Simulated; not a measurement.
ZnSiP$_{2}$:
```
CELL_PARAMETERS angstrom
     -2.65298     2.65298     5.19070
      2.65298    -2.65298     5.19070
      2.65298     2.65298    -5.19070
ATOMIC_POSITIONS crystal
  Zn 0.75000 0.25000 0.50000
  Zn 0.00000 0.00000 0.00000
  Si 0.25000 0.75000 0.50000
  Si 0.50000 0.50000 0.00000
  P  0.13787 0.12500 0.51287
  P  0.61213 0.62500 0.48713
  P  0.37500 0.86213 0.98713
  P  0.87500 0.38787 0.01287
```

Cartesian axes are those of the cell as given.

Q: Give the high-frequency dielectric tensor and the Born effective charge tensors of the independent atoms from DFPT, DFT-LDA with PAW potentials.

A: 
ε∞:
```
10.8  0.00  0.00
0.00  10.8  0.00
0.00  0.00  11.0
```
Z* of atom 1 (Zn), rows: field, columns: displacement, in e:
```
 1.55   0.02   0.00
-0.02   1.55   0.00
 0.00   0.00   1.31
```
Z* of atom 3 (Si), rows: field, columns: displacement, in e:
```
 2.07  -0.08   0.00
 0.08   2.07   0.00
 0.00   0.00   2.32
```
Z* of atom 5 (P), rows: field, columns: displacement, in e:
```
-1.87   0.00  -0.23
 0.00  -1.75   0.00
-0.15   0.00  -1.82
```

Space group I-42d (chalcopyrite). The LDA relaxation kept the symmetry of its start.

Potentials: the later of the program's two PAW sets.
